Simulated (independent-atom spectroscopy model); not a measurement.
NdTe₂: calculated X-ray and electron spectroscopy data

Density 7.547 g/cm³ (from a cell in the Crystallography Open Database); formula mass 399 g/mol; mass fractions Nd 36.1 %, Te 63.9 %.

**Electron mean free paths.** Calculated: TPP-2M for λ, Dirac partial waves of free atoms for elastic scattering, and the effective attenuation length L = λ(1 − 0.738 ω), ω being the single-scattering albedo. The TPP-2M gap parameter is set to 0, which shortens the paths if the solid is an insulator. Both formulas are extrapolated above 2 keV.

TPP-2M valence count per formula unit: 21; free-electron plasmon energy 18.1 eV.

```tsv
energy (eV)	inelastic λ (nm)	elastic (nm)	transport (nm)	albedo	attenuation length (nm)
100	0.513	0.423	1.24	0.292	0.403
200	0.682	0.484	1.57	0.303	0.529
276	0.818	0.535	1.75	0.318	0.626
1000	1.98	0.949	4.82	0.292	1.56
1280	2.39	1.08	6.40	0.272	1.91
1400	2.56	1.13	7.09	0.266	2.06
3000	4.69	1.69	18.6	0.201	3.99
5000	7.13	2.25	37.9	0.158	6.29
```

**Electron-excited X-ray lines.** Calculated thin-foil intensities (RBEB ionisation, xraylib yields and rates) for an ideal detector. Only a fixed set of main lines is modelled (Kα, Kβ; from Sc Lℓ, Lη, Lα, Lβ1-4,6,15, Lγ1-3; from Gd Mα and Mβ, which are rough), and Siegbahn partners within 80 eV are merged at their weighted mean. Lines under 0.5 % are left out.

Conditions: 60 keV beam, spectrum up to 20 keV.

```csv
energy (keV),assignment,relative intensity
3.335,Te Lℓ,3.8
3.606,Te Lη,1.3
3.768,"Te Lα1,2",100.0
4.029,Te Lβ1,44.6
4.101,"Te Lβ3,4",18.2
4.173,Te Lβ6,0.79
4.302,"Te Lβ2,15",13.3
4.572,Te Lγ1,6.1
4.633,Nd Lℓ,1.9
4.829,"Te Lγ2,3",3.8
5.146,Nd Lη,0.57
5.228,"Nd Lα1,2",48.5
5.722,Nd Lβ1,20.9
5.723,Nd Lβ4,3.1
5.829,Nd Lβ3,4.6
6.090,"Nd Lβ2,15",8.0
6.604,Nd Lγ1,3.5
6.894,"Nd Lγ2,3",1.8
```

**X-ray fluorescence.** Calculated with the Sherman equation for a thick sample under monochromatic light: primary fluorescence only, ideal detector. Only a fixed set of main lines is modelled (Kα, Kβ; from Sc Lℓ, Lη, Lα, Lβ1-4,6,15, Lγ1-3; from Gd Mα and Mβ, which are rough), and Siegbahn partners within 80 eV are merged at their weighted mean. Lines under 1 keV or 0.3 % are left out.

Conditions: 40 keV photons, incidence 45°, take-off 45° from the surface.

| energy (keV) | assignment | relative intensity | depth (μm) |
| --- | --- | --- | --- |
| 3.768 | Te Lα1,2 | 0.53 | 1.9 |
| 4.029 | Te Lβ1 | 0.32 | 2.3 |
| 27.202 | Te Kα2 | 53.1 | 34 |
| 27.472 | Te Kα1 | 100.0 | 34 |
| 30.978 | Te Kβ1,3 | 32.5 | 39 |
| 31.704 | Te Kβ2 | 6.6 | 40 |

The depth is the 1/e sampling depth of each line in this geometry.

**Photoelectron survey.** Simulated without chemical shifts from Dirac-Slater cross sections, dipole angular factors and TPP-2M paths; analyser transmission is flat. The TPP-2M gap parameter is set to 0, which shortens the paths if the solid is an insulator. At this photon energy non-dipole terms are ignored and TPP-2M is extrapolated. Listed are full shells bound by more than 14 eV, with kinetic energy above 150 eV and area above 1 % of the strongest (a doublet is listed only if both partners pass the cuts on binding and kinetic energy, and then whole if its stronger partner passes 1 %); Auger lines and the 2s levels of N, O and F are left out, and shallow levels are bands in real solids.

Conditions: photon energy 5414.7 eV, 54.7° between source and analyser.

```csv
binding energy (eV),assignment,relative intensity
21.1,Nd 5p,1.9
40.4,Te 4d5/2,3.2
41.9,Te 4d3/2,2.3
103.3,Te 4p,14.5
120.5,Nd 4d,8.1
169.4,Te 4s,6.1
224.6,Nd 4p3/2,8.6
243.3,Nd 4p1/2,4.8
319.2,Nd 4s,4.7
573.0,Te 3d5/2,20.2
583.4,Te 3d3/2,14.4
820.8,Te 3p3/2,44.6
870.8,Te 3p1/2,24.6
980.4,Nd 3d5/2,22.9
1003.3,Nd 3d3/2,16.5
1006.0,Te 3s,24.2
1297.0,Nd 3p3/2,34.2
1403.0,Nd 3p1/2,18.5
1575.0,Nd 3s,15.3
4341.0,Te 2p3/2,100.0
4612.0,Te 2p1/2,44.9
4939.0,Te 2s,19.1
```
